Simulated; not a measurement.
LaGa$_{2}$:
```cif
data_Ga2La
_chemical_formula_sum 'La1 Ga2'
_space_group_name_H-M_alt 'P 1'
_space_group_IT_number 1
_cell_length_a 4.33232
_cell_length_b 4.33232
_cell_length_c 4.45946
_cell_angle_alpha 90.000
_cell_angle_beta 90.000
_cell_angle_gamma 120.000
loop_
_space_group_symop_operation_xyz
  'x, y, z'
loop_
_atom_site_label
_atom_site_type_symbol
_atom_site_fract_x
_atom_site_fract_y
_atom_site_fract_z
_atom_site_occupancy
La1 La 0.00000 0.00000 0.00000 1
Ga1 Ga 0.33333 0.66667 0.50000 1
Ga2 Ga 0.66667 0.33333 0.50000 1
```

This is the PBE-relaxed structure.

### Question
All from plane-wave PAW PBE, unless another level is named. Give the Poisson's ratio.

### Answer
0.19.

### Question
Predict the highest zone-centre frequency.

### Answer
238 cm^-1.

Space group P6/mmm. The workflow started from a Materials Project entry (that database holds measured and hypothetical structures alike); the Crystallography Open Database files this formula in space group No. 191, but the cells were not matched. Its standing as an ambient phase is unchecked. The cell was relaxed with PBE under the symmetry of its start; of distortions, only those at the zone centre were tested. As this level gives no gap, phonon frequencies hold no LO–TO term and depend on the k-mesh and smearing (Fermi–Dirac, 0.1 eV here). Scalar-relativistic: spin–orbit coupling is off unless named, which matters more the heavier the elements.

Potentials: the later of the program's two PAW sets.
